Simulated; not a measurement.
As:
```xyz
4
Lattice="5.3324 0.0000 0.0000 0.0000 5.3324 0.0000 0.0000 0.0000 29.0000" Properties=species:S:1:pos:R:3 pbc="T T F"
As     4.0593     2.6662    15.2592
As     1.2731     2.6662    15.2592
As     2.6662     4.0593    13.7408
As     2.6662     1.2731    13.7408
```
Free-standing layer in the xy plane with vacuum along z and no interaction between images.

Relaxed with r²SCAN+D4. The unnamed program at the r²SCAN+D4 level (PAW) gives a gap of 0.22 eV.

Problem. What gap does HSE06 give on the same cell (PAW)?

Solution. 0.56 eV, 0.34 eV more. The hybrid was solved on a coarser mesh and at special points; its gap is the smallest among all of these.

| k | v1 r²SCAN+D4 | c1 r²SCAN+D4 | v1 HSE06 | c1 HSE06 |
|---|---|---|---|---|
| Γ | -1.33 | 2.11 | ? | ? |
| M | 0.00 | 0.22 | 0.00 | 0.56 |
| X | -0.05 | 0.72 | ? | ? |

Problem. Top valence (v1) and lowest conduction level (c1) in eV from each method's valence maximum (which need not be a listed point): supply the withheld HSE06 values.

Solution. 
- X, v1 HSE06: -0.05
- X, c1 HSE06: 1.08
- Γ, v1 HSE06: -1.36
- Γ, c1 HSE06: 2.47

Cost on shared cores: the r²SCAN+D4 run (SCF on a 6×6×1 mesh, then bands and DOS) very roughly 7 core-minutes, the HSE06 run (SCF on 4×4×1, then a few points) roughly 16 core-minutes; the tasks are unlike.

Space group P-4m2. The layer was typed in or built on a layer type; whether it exists free-standing was not checked. The cell was relaxed with r²SCAN+D4 under the symmetry of its start; whether a distortion lowers the energy is not shown. Spin–orbit coupling is left out wherever it is not named.

Potentials: the later of the program's two PAW sets.
